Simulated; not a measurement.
Computed with an electronic-structure code (plane waves, PAW, 420 eV cutoff): LDA, scalar-relativistic, collinear spin, 10×10×8 k-mesh, Gaussian smearing of 0.05 eV. The datasets are the program's generated set soft_2.

A crystal of composition XCoSi, relaxed at this level of theory, gives this pattern between 10° and 80°.

Cu Kα1 powder pattern (kinematic, no thermal factors).
```
2θ (°)  relative intensity
 23.58                  12
 26.14                  50
 35.49                 100
 46.12                  32
 48.24                   9
 52.44                  10
 53.78                   8
 55.69                  14
 59.51                  23
 68.95                  19
 73.50                   6
 75.12                   6
 78.43                  21
```

**Question.** Which lattice and cell does the pattern come from?

**Answer.** Hexagonal, space group P-6m2 (No. 187), a = 3.933 Å, b = 3.933 Å, c = 3.770 Å, α = 90.00°, β = 90.00°, γ = 120.00°. The line positions fix the lattice at most, not the space group, and lines under 1 % of the strongest aren't listed; this is the group of the computed cell.

A compound XCoSi has these computed properties.

| Item | Value |
| --- | --- |
| Band gap | zero (metallic) |
| Density of states at the Fermi level | 1.1 states/(eV·atom) |
| Magnetic state | ferromagnetic (the only order tried) |
| Site spin moments | X 6.44; Co -0.08 μB |
| Spin moment of the cell | 6.58 μB |
| f electrons (orthogonalised atomic orbitals) | X 7.23 |

Sites: X on 1a, Co on 1f, Si on 1d.

**Question.** Which element is X?
A. Pa
B. Ac
C. Cm
D. Ra

**Answer.** C. X is Cm, so the compound is CmCoSi.

The start was a prototype's sites filled with these elements, not a measured cell.

Without a U the 5f levels of Cm lie too near the Fermi level, so their share of the states there, and what hangs on it, is overstated. No spin–orbit coupling, a notable omission for heavy elements. Site moments are of spin, integrated over atomic spheres.

Cost: the run behind this (3 atoms in its input, 3 SCF iterations) took 53 s of wall time on 4 threads of Arm Neoverse N1, with a peak memory of 0.67 GiB. Launch command: `dft run input.yaml --threads 4 --pin off --max-ram 4096MiB --backend cpu --events-out ev --progress --plain --runs-dir out`. The host was shared with other jobs. The program was a development build.
